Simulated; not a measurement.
Data:

BaS$_{2}$:
```yaml
crystal:
  lattice:
    - [4.67664, 2.39234, 0.00000]
    - [-4.67664, 2.39234, 0.00000]
    - [-4.29797, 0.00000, 7.99093]
  atoms:
    - { symbol: Ba, position: [0.85697, 0.85697, 0.75000] }
    - { symbol: Ba, position: [0.14303, 0.14303, 0.25000] }
    - { symbol: S, position: [0.19177, 0.51455, 0.47889] }
    - { symbol: S, position: [0.80823, 0.48545, 0.52111] }
    - { symbol: S, position: [0.51455, 0.19177, 0.02111] }
    - { symbol: S, position: [0.48545, 0.80823, 0.97889] }
```

This is the r²SCAN-relaxed structure.

All from DFT-r²SCAN with PAW potentials, unless another level is named. Give the smallest direct gap on the standard path.

1.98 eV.

And the electron effective mass?

0.22, 0.59, 4.0 mₑ (principal values).

Give the formation energy from the elements (no fitted shifts).

-1.67 eV/atom.

And the hole effective mass?

0.71, 2.1, 21 mₑ (principal values).

Predict the band gap.

1.95 eV (indirect).

Space group C2/c. The first step of the workflow began from a Materials Project structure, measured or hypothetical; the Crystallography Open Database files this formula in space group No. 15, but the cells were not matched. Whether it is the stable phase at ambient conditions was not checked. The r²SCAN relaxation kept the symmetry of its start; its stability against distortions is not shown here. The references are the lowest solids computed at this level, not always the standard phases. Spin–orbit coupling is left out wherever it is not named.

Potentials: the later of the program's two PAW sets.
